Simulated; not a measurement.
Starting cell, TiPbO3 (tetragonal-perovskite type, space group P4mm):

```
TiPbO3
1.0
    3.83823     0.00000     0.00000
    0.00000     3.83823     0.00000
    0.00000     0.00000     4.78543
Ti Pb O
1 1 3
Direct
  0.50000   0.50000   0.48123
  0.00000   0.00000   0.04021
  0.50000   0.50000   0.84479
  0.50000   0.00000   0.36989
  0.00000   0.50000   0.36989
```

In this cell atom 4 (O, nearest neighbour Ti at 1.992 Å; its periodic images, 3.8 Å or more away, move with it) is moved by s along Cartesian x, unit vector (1.000, 0.000, 0.000); all other atoms and the cell stay fixed.

All values below come from PBE (plane waves to 420 eV, PAW, scalar-relativistic). k mesh 7×7×6 (Γ-centred), Fermi-Dirac smearing 0.05 eV. Energies are smeared free energies. Spin-orbit coupling is left out, though Pb is heavy. The PAW data are the program's earlier set. TiPbO3 is run without spin polarisation. TiPbO3 was relaxed with its symmetry unable to fall. ΔE is measured from the undisplaced structure.

Successive frames, forces in eV/Å:

```
frame        ΔE (eV/cell)                F on Ti1                F on Pb2                 F on O3                 F on O4                 F on O5
-----------  ------------  ----------------------  ----------------------  ----------------------  ----------------------  ----------------------
s = 0.600 Å         1.269  (0.323, 0.000, -0.043)  (1.244, 0.000, -2.049)  (0.258, 0.000, -0.301)  (-4.783, 0.000, 2.397)  (2.958, 0.000, -0.005)
s = 0.480 Å         0.773  (0.166, 0.000, -0.032)  (0.736, 0.000, -1.182)  (0.203, 0.000, -0.211)  (-3.523, 0.000, 1.428)  (2.418, 0.000, -0.002)
s = 0.360 Å         0.416  (0.060, 0.000, -0.020)  (0.391, 0.000, -0.606)  (0.150, 0.000, -0.128)  (-2.448, 0.000, 0.756)  (1.848, 0.000, -0.001)
s = 0.240 Å         0.179  (0.003, 0.000, -0.011)  (0.180, 0.000, -0.250)  (0.099, 0.000, -0.059)  (-1.533, 0.000, 0.321)  (1.251, 0.000, -0.001)
```

**Question.** What are the energy and the forces in the next frame, s = 0.120 Å?

**Answer.** ΔE (eV/cell) = 0.044.

```
atom      Fx     Fy      Fz
----  ------  -----  ------
Ti1   -0.011  0.000  -0.005
Pb2    0.065  0.000  -0.058
O3     0.049  0.000  -0.014
O4    -0.735  0.000   0.078
O5     0.632  0.000   0.000
```

(For displaced atoms, the force is minus the slope of the energy, and its curvature is a force constant, which sets phonon frequencies.)
